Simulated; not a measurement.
Input and command of a calculation (plane waves; scalar-relativistic PAW potentials unless the input names others):

```yaml
crystal:
  lattice:
    - [0.0, -2.9549562759, -3.0902343149]
    - [0.0, 2.9549562759, -3.0902343149]
    - [12.9443317793, 0.0, 0.0]
  atoms:
    - { symbol: S, position: [0.0036811793, 0.0036811793, 0.8243021338] }
    - { symbol: S, position: [0.0036811793, 0.0036811793, 0.3532723431] }
    - { symbol: S, position: [0.5036811793, 0.5036811793, 0.1177574477] }
    - { symbol: S, position: [0.5036811793, 0.5036811793, 0.5887872385] }
    - { symbol: O, position: [0.7265449857, 0.0337738351, 0.8896472633] }
    - { symbol: O, position: [0.7265449857, 0.0337738351, 0.4186174725] }
    - { symbol: O, position: [0.0337738351, 0.7265449857, 0.2879272136] }
    - { symbol: O, position: [0.0337738351, 0.7265449857, 0.7589570044] }
    - { symbol: O, position: [0.2265449857, 0.5337738351, 0.0524123183] }
    - { symbol: O, position: [0.2265449857, 0.5337738351, 0.523442109] }
    - { symbol: O, position: [0.5337738351, 0.2265449857, 0.1831025771] }
    - { symbol: O, position: [0.5337738351, 0.2265449857, 0.6541323679] }
  symmetry: { detect: false }
basis:
  ecutwfc: 420
kpoints:
  mp_grid: { grid: [5, 5, 2] }
hamiltonian:
  xc: pbe
  dispersion: d3bj
  pseudopotentials: { kind: nc, accuracy: standard }
scf:
  occupations: { method: gaussian, width: 0.05 }
output:
  forces: true
  eigenvalues: true
  stress: true
```

```bash
dft run input.yaml --threads 2 --pin off --max-ram 5120MiB --backend cpu --events-out ev --progress --plain --runs-dir out
```

Abridged log:
```
Warning: basis.ecutwfc = 420 eV is below the records' recommended 1142.878222 eV, and the density's cutoff is lower with it unless basis.ecutrho_ratio is high enough to keep the records' density cutoff: compare with a run at a higher cutoff
Pseudopotentials: kind: nc
Pseudopotential: S, nc, valence charge 6, recommended cutoff 770 eV (normal), S.nc.paw (PseudoDojo's, or run here from an input of PseudoDojo's; its table is named by hamiltonian.pseudopotentials.accuracy)
Pseudopotential: O, nc, valence charge 6, recommended cutoff 1142.878222 eV (normal), O.nc.paw (PseudoDojo's, or run here from an input of PseudoDojo's; its table is named by hamiltonian.pseudopotentials.accuracy)
Functional definition: PBE
Crystal: 12 atoms, lattice volume = 236.403 Å³
Basis set: ecut = 420 eV, 4597 PW (Γ), exchange–correlation on 60×60×180 points (8 copies of the dense FFT grid, shifted against one another)
Bands: 48, of which v1, the nominal top of the filled ones, is band 36 counted from 1 (35 counted from 0)
Symmetry: 1 space group operations
k-points: 26 of 50 (time reversal used)
Initial density: superposition of atomic densities (chi_scale 0.1, normalization cell, long waves kept (reshape's long-wave potential 0.02 eV rms))
Initial wavefunctions: pseudopotential atomic-orbital guess
Functional: x = pbe(κ = 0.804, μ = 0.21951497), c = pbe(β = 0.06672455)
SCF iter   1: F=—  HF=-4738.539038 eV  |F-HF|=—  |Δ(HF+E_count)|=         —  Δρ=1.07e-1  dr2=6.14e0  ethr=3.10e-3  ⟨swp⟩=7.2  Hψ=6583  notcnv=0  defer=21
SCF iter   2: F=—  HF=-4737.593845 eV  |F-HF|=—  |Δ(HF+E_count)|=   9.45e-1  Δρ=5.43e-2  dr2=1.68e0  ethr=3.10e-3  ⟨swp⟩=3.0  Hψ=1872  notcnv=0  defer=208
SCF iter   3: F=—  HF=-4737.319738 eV  |F-HF|=—  |Δ(HF+E_count)|=   2.74e-1  Δρ=5.27e-3  dr2=4.98e-2  ethr=2.33e-3  ⟨swp⟩=3.0  Hψ=2080  notcnv=0  defer=52
automatic band count: iteration 3 solves 42 bands in place of 48: the levels show a gap, and the empty bands left out lie too high to hold charge; the band table lists the bands solved (type scf.n_extra_bands for more)
SCF iter   4: F=—  HF=-4737.311920 eV  |F-HF|=—  |Δ(HF+E_count)|=   7.82e-3  Δρ=1.42e-3  dr2=4.05e-3  ethr=6.91e-5  ⟨swp⟩=2.0  Hψ=1985  notcnv=0  defer=52
SCF iter   5: F=—  HF=-4737.314167 eV  |F-HF|=—  |Δ(HF+E_count)|=   2.25e-3  Δρ=8.77e-4  dr2=1.94e-3  ethr=5.63e-6  ⟨swp⟩=2.1  Hψ=1783  notcnv=0  defer=52
SCF iter   6: F=—  HF=-4737.314153 eV  |F-HF|=—  |Δ(HF+E_count)|=   1.44e-5  Δρ=3.04e-4  dr2=2.00e-4  ethr=2.69e-6  ⟨swp⟩=2.1  Hψ=1837  notcnv=0  defer=52
SCF iter   7: F=—  HF=-4737.314217 eV  |F-HF|=—  |Δ(HF+E_count)|=   6.44e-5  Δρ=7.29e-5  dr2=1.09e-5  ethr=2.78e-7  ⟨swp⟩=2.2  Hψ=1969  notcnv=0  defer=52
SCF iter   8: F=—  HF=-4737.257186 eV  |F-HF|=—  |Δ(HF+E_count)|=   5.70e-2  Δρ=1.03e-4  dr2=1.24e-5  ethr=1.51e-8  ⟨swp⟩=3.0  Hψ=2948  notcnv=0  defer=52
SCF iter   9: F=—  HF=-4737.257185 eV  |F-HF|=—  |Δ(HF+E_count)|=   1.82e-6  Δρ=5.46e-5  dr2=2.58e-6  ethr=1.51e-8  ⟨swp⟩=2.3  Hψ=1493  notcnv=0  defer=52
SCF iter  10: F=—  HF=-4737.257184 eV  |F-HF|=—  |Δ(HF+E_count)|=   4.08e-7  Δρ=2.00e-5  dr2=9.66e-7  ethr=3.58e-9  ⟨swp⟩=2.2  Hψ=1976  notcnv=0  defer=52
SCF iter  11: F=-4737.257184 eV  HF=-4737.257184 eV  |F-HF|=2.08e-8  |Δ(HF+E_count)|=   1.66e-7  Δρ=3.53e-6  dr2=2.78e-8  ethr=1.39e-10  ⟨swp⟩=11.6  Hψ=5868  notcnv=0
SCF 1 converged in 11 iterations: F = -4737.257184 eV  dr2 = 2.78e-8
SCF converged after 11 iterations
Free energy (F): -4737.257184 eV
Harris-Foulkes:  -4737.257184 eV  (|F-HF|=2.08e-8)
Internal energy: -4737.257184 eV  (E = F + TS)
E sigma→0 (E₀):  -4737.257184 eV
Fermi energy:    1.047015 eV
  E_disp       = -1.136114  (pairwise vdW)
--- Forces (eV/Å), atoms counted from 1 ---
  atom   1  S      0.09958469     0.11601958    -0.58400272
  atom   2  S      0.00200877    -0.00089942    -0.67756656
  atom   3  S     -0.09966005     0.11604530    -0.58399284
  atom   4  S     -0.00193847    -0.00092650    -0.67753713
  atom   5  O      0.69211645     0.63071029     0.26102345
  atom   6  O      0.64374771     0.66747054     0.33873627
  atom   7  O     -0.63972219    -0.66798449     0.33828760
  atom   8  O     -0.62620008    -0.74532336     0.32222192
  atom   9  O     -0.69371678     0.63065440     0.26098260
  atom  10  O     -0.64605579     0.66749083     0.33876159
  atom  11  O      0.62729849    -0.74539429     0.32226583
  atom  12  O      0.64220520    -0.66794071     0.33827047
--- Stress (GPa, compression-positive) ---
        3.014066       0.000030      -0.000005
        0.000030       3.477533      -0.120758
       -0.000005      -0.120758       1.053784
  P = ⅓ Tr σ = 2.5151 GPa (25.151 kbar)
```

Apart from outputs and empty bands, the input differs from a reference run on usual settings in crystal.symmetry: not typed → {"detect": false}; hamiltonian.pseudopotentials: not typed → {"kind": "nc", "accuracy": "standard"}. The reference, at the same geometry (not necessarily relaxed), gave pressure -0.16 GPa, largest force 0.182 eV/Å, gap on the mesh 2.74 eV. This run converged in 11 SCF iterations (reference: 9) with a total energy on another zero, pressure 2.52 GPa, largest force 1.026 eV/Å, gap on the mesh 2.76 eV. 

Time: 15 s on 2 threads of Arm Neoverse V1, on a shared host, peak memory 0.45 GiB.